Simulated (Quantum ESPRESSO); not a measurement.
```xyz
10
Lattice="0.0000 4.1901 4.1901 4.1901 0.0000 4.1901 4.1901 4.1901 0.0000" Properties=species:S:1:pos:R:3 pbc="T T T"
Ba     2.0950     2.0950     2.0950
Ba     6.2851     6.2851     6.2851
Ca     0.0000     0.0000     0.0000
Mo     4.1901     4.1901     4.1901
O      2.2647     4.1901     4.1901
O      4.1901     2.2647     4.1901
O      6.1154     4.1901     4.1901
O      4.1901     6.1154     4.1901
O      4.1901     4.1901     2.2647
O      4.1901     4.1901     6.1154
```
The cell was made here from an entry of the Crystallography Open Database (unchecked): atoms relaxed with PBE in the measured cell (PBE without dispersion, pw.x of a modified build of Quantum ESPRESSO, symmetry kept).  Stability against distortions was not tested. The run has no spin polarisation.

A lattice sum over point charges, one formal value an element (Ba +2, Ca +2, Mo +6, O -2), with no Sternheimer factor, costs far less than a self-consistent run. Taken along the main axis of each site's self-consistent tensor, it gives:

```
site                         V along that axis, point charges (a.u.)
---------------------------  ---------------------------------------
O (atoms 5, 6, 7, 8, 9, 10)                                    0.214
```

Question: How do the values of the PAW reconstruction of the field gradient on a scalar-relativistic PBE ground state (Quantum ESPRESSO, JTH datasets) compare?

Answer: 
| site | Vzz, PAW (a.u.) | PAW over point charges |
|---|---|---|
| O | -0.084 | -0.4 |
Along that axis the sign differs on O.  Cores are frozen. Against all-electron runs on small test molecules, this scheme's |Vzz| missed by −2 to +6 % on O.
